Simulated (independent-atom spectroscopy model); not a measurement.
## Bi₂S₃: electron backscattering and penetration

Material: Bi₂S₃, density 6.603 g/cm³ (from a DFT-relaxed cell). Simulated by single-scattering Monte Carlo in a thick homogeneous target (6000 tracks per energy, so values carry statistical noise): Dirac partial-wave elastic cross sections of free atoms and continuous slowing down by the Joy-Luo formula, without straggling or secondary electrons. Tracks are followed down to 3 % of the beam energy or 100 eV, whichever is larger.

Input settings:

```yaml
task: "sem"
elements: ["Bi", "S"]
counts: [2, 3]
density: 6.603   # g/cm^3
beam_energy: [5, 20, 50]   # keV
tilt: 30   # deg
```

Beam tilt 30° from the normal.

```
beam (keV)  backscatter coefficient  mean exit energy / beam energy  depth holding 99 % of tracks (nm)  median deposition depth (nm)  radius holding 90 % of exits (nm)
         5                     0.45                            0.75                                180                            50                                 89
        20                     0.47                            0.77                               1400                           410                                760
        50                     0.50                            0.79                               6300                          1800                               3300
```

Run: 2.1 s of CPU time on 1 thread of Intel(R) Xeon(R) Processor @ 2.60GHz (shared host), peak memory 0.87 GiB.
